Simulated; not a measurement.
Given:

Relaxed TaC (rock salt):

```yaml
crystal:
  lattice:
    - [0.00000, 4.47586, 4.47586]
    - [2.23793, 2.23793, 4.47586]
    - [2.23793, 2.23793, 0.00000]
  atoms:
    - { symbol: C, position: [0.00000, 0.00000, 0.00000] }
    - { symbol: C, position: [0.50000, 0.00000, 0.00000] }
    - { symbol: Ta, position: [0.00000, 0.50000, 0.50000] }
    - { symbol: Ta, position: [0.50000, 0.50000, 0.50000] }
```

The atoms are displaced by Q × the pattern below (from a DFPT mode at X = (0.5, 0.5, 0.0), largest move 1; Q in Å), at fixed cell. It is one choice among 2 degenerate patterns. (q is in reciprocal vectors of the primitive cell; the cell shown is doubled to hold the pattern.)

| atom | x | y | z |
|---|---|---|---|
| C1 | 0.000 | 0.486 | 0.000 |
| C2 | 0.000 | -0.486 | 0.000 |
| Ta3 | 0.000 | -1.000 | 0.000 |
| Ta4 | 0.000 | 1.000 | 0.000 |

These are PBE (plane waves to 420 eV, PAW, scalar-relativistic) values and carry that method's errors. k mesh 18×18×18 (Γ-centred), Fermi-Dirac smearing 0.05 eV. Energies are smeared free energies. With partly filled bands, energies and forces of such displacements shift with the k mesh and the smearing. Spin-orbit coupling is left out, though Ta is heavy. TaC is run without spin polarisation. TaC was relaxed with its symmetry unable to fall. ΔE is measured from the undisplaced structure.

The scan covers Q from -0.100 to 0.100 Å in 13 points.

Problem. Which space group does the distorted structure have?

Solution. Cmcm (No. 63), lowered from Fm-3m.

Problem. Is this a single well or a double well?

Solution. A single well with its minimum at or next to zero displacement.

Problem. What is the energy change at Q = 0.100 Å?

Solution. 146 meV/cell.

Problem. What harmonic wavenumber does the curvature at Q = 0 give?

Solution. 147 cm⁻¹.

(For displaced atoms, the force is minus the slope of the energy, and its curvature is a force constant, which sets phonon frequencies.)
